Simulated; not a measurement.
Y₂GeRh₃:
```yaml
crystal:
  lattice:
    - [2.78563, 1.60828, 3.93955]
    - [-2.78563, 1.60828, 3.93955]
    - [0.00000, -3.21657, 3.93955]
  atoms:
    - { symbol: Y, position: [0.62949, 0.62949, 0.62949] }
    - { symbol: Y, position: [0.37051, 0.37051, 0.37051] }
    - { symbol: Ge, position: [0.00000, 0.00000, 0.00000] }
    - { symbol: Rh, position: [0.00000, 0.00000, 0.50000] }
    - { symbol: Rh, position: [0.50000, 0.00000, 0.00000] }
    - { symbol: Rh, position: [0.00000, 0.50000, 0.00000] }
```

Relaxed with r²SCAN. Special points in fractions of this cell's reciprocal vectors: Γ (0.000, 0.000, 0.000); T (0.500, 0.500, 0.500); H2 (0.722, 0.278, 0.500); H0 (0.500, -0.278, 0.278); L (0.500, 0.000, 0.000); S0 (0.389, -0.389, 0.000); S2 (0.611, 0.000, 0.389); F (0.500, 0.000, 0.500).

Q: List the band energies nearest the Fermi level at these points for plane-wave PAW r²SCAN.

A: In eV from the Fermi level; about four levels below and three above (degenerate sets whole), none deeper than 8.9 eV; points with the same levels are listed once.

| k | below | above |
|---|---|---|
| Γ | -1.11 -1.11 -1.08 -0.63 -0.63 | 0.90 1.24 1.86 |
| T | -1.27 -1.27 -0.98 -0.98 -0.36 | 0.71 0.71 0.90 |
| H2 | -1.48 -1.38 -0.45 -0.31 | 1.51 1.62 2.00 |
| L | -1.09 -0.86 -0.45 -0.30 | 0.51 1.38 1.80 1.81 |
| S0 | -1.83 -1.60 -1.34 -0.50 | 0.20 0.44 1.51 |
| F | -2.38 -1.31 -0.95 -0.71 | 0.13 0.31 1.80 |

Space group R-3m. The workflow started from a Materials Project entry (that database holds measured and hypothetical structures alike); the Crystallography Open Database copy checked does not list it. Its standing as an ambient phase is unchecked. The cell was relaxed with r²SCAN under the symmetry of its start; whether a distortion lowers the energy is not shown. The run is not spin-polarised. Spin–orbit coupling is left out wherever it is not named.

Potentials: the later of the program's two PAW sets.
